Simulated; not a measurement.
Consider the following.

ZrSe2:
```xyz
3
Lattice="1.8280 1.0554 6.2958 -1.8280 1.0554 6.2958 0.0000 -2.1108 6.2958" Properties=species:S:1:pos:R:3 pbc="T T T"
Zr     0.0000     0.0000    18.8824
Se     0.0000     0.0000     4.6097
Se     0.0000     0.0000     7.9879
```

This is the PBE+D3(BJ)-relaxed structure.

Q: All from plane-wave PAW PBE+D3(BJ), unless another level is named. Predict the electronic character.

A: metallic (no gap).

Q: And the density of states at the Fermi level?

A: 0.35 states/eV per atom (mean over ±0.08 eV).

Q: What about the formation energy from the elements (no fitted shifts)?

A: -1.20 eV/atom.

Space group R3m. The cell is a constructed one: a structure type filled with these elements; neither database checked (COD, Materials Project) lists it. COD files the formula under space group No. 164. Whether it is the stable phase at ambient conditions was not checked. The PBE+D3(BJ) relaxation kept the symmetry of its start; its stability against distortions is not shown here. The run is not spin-polarised. The references are the lowest solids computed at this level, not always the standard phases. Spin–orbit coupling is left out wherever it is not named.

Potentials: the earlier of the program's two PAW sets.
